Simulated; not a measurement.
With DFT-PBEsol with PAW potentials, MgAl3N3O in the monoclinic phase (Pm; Pearson symbol mP8) relaxes to a = 5.045 Å, b = 3.154 Å, c = 5.496 Å, β = 90.1°. Mg has 4 nearest neighbours from 1.96 Å (tetrahedral); Al on 1b has 4 nearest neighbours from 1.80 Å (tetrahedral); O has 4 nearest neighbours from 1.94 Å (tetrahedral); N on 1b has 4 nearest neighbours from 1.80 Å (tetrahedral). Its formation energy from the elements is -1.58 eV/atom, with no fitted shifts.

The Kohn–Sham gap is 1.80 eV (direct). The valence maximum lies at Γ and the conduction minimum at Γ. HSE06 on the same cell gives 3.18 eV. The electron mass is 0.27, 0.29, 0.29 mₑ (principal values). The hole mass is 0.36, 7.6, 21 mₑ (principal values).

The bulk modulus is 164 GPa. The elastic constants imply a Debye temperature near 793 K. Born charges are Mg +1.79, Al +2.46 to +2.70, O -2.28, N -2.48 to -2.35 e. Without the LO–TO term the highest mode at Γ lies at 786 cm⁻¹.

The start of the workflow was typed in or built on a structure type; neither database checked (COD, Materials Project) lists it. Its standing as an ambient phase is unchecked. The PBEsol relaxation kept the symmetry of its start; whether a distortion lowers the energy is not shown. The references are the lowest solids computed at this level, not always the standard phases (solids in place of the gases).

Potentials: the earlier of the program's two PAW sets. The files were generated under PBE; for other functionals the program regenerates the frozen cores, and for LDA and PBEsol the local potential too.
